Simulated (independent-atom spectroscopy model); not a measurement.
# X-ray reflectivity of Ti / Zr / MgO

Model calculation of the specular X-ray reflectivity by Parratt recursion with Névot-Croce roughness and Henke factors; no beam divergence or background; θ is the grazing angle of incidence, not 2θ. Photon energy 8047.8 eV; layers from the top.

```
layer  density (g/cm³)  thickness (nm)  roughness of its top (nm)
   Ti             4.38            2.32                       0.71
   Zr             5.85            2.09                       0.29
  MgO             3.58       substrate                        0.7
```

```csv
θ (°),log₁₀ R
0.1,-0.02
0.15,-0.03
0.2,-0.05
0.25,-0.08
0.3,-0.65
0.35,-1.04
0.4,-1.32
0.45,-1.55
0.5,-1.77
0.55,-1.98
0.6,-2.19
0.65,-2.42
0.7,-2.65
0.75,-2.90
0.8,-3.18
0.85,-3.50
0.9,-3.87
0.95,-4.34
1,-4.92
1.05,-5.14
1.1,-4.82
1.15,-4.58
1.2,-4.44
1.25,-4.37
1.3,-4.35
1.35,-4.36
1.4,-4.39
1.45,-4.45
1.5,-4.52
1.55,-4.61
1.6,-4.71
1.65,-4.82
1.7,-4.93
1.75,-5.06
1.8,-5.18
1.85,-5.31
1.9,-5.44
1.95,-5.57
2,-5.69
2.05,-5.80
2.1,-5.91
2.15,-6.02
2.2,-6.13
2.25,-6.23
2.3,-6.33
2.35,-6.42
2.4,-6.52
2.45,-6.60
2.5,-6.69
2.55,-6.76
2.6,-6.82
2.65,-6.87
2.7,-6.92
2.75,-6.96
2.8,-6.99
2.85,-7.03
2.9,-7.06
2.95,-7.09
3,-7.12
3.05,-7.16
```

The reflectivity stays below one half from 0.3° on. Away from its ends the grid shows 1 minimum deeper than 0.02 in log₁₀ R, and log₁₀ R is -7.2 at 3.05°.
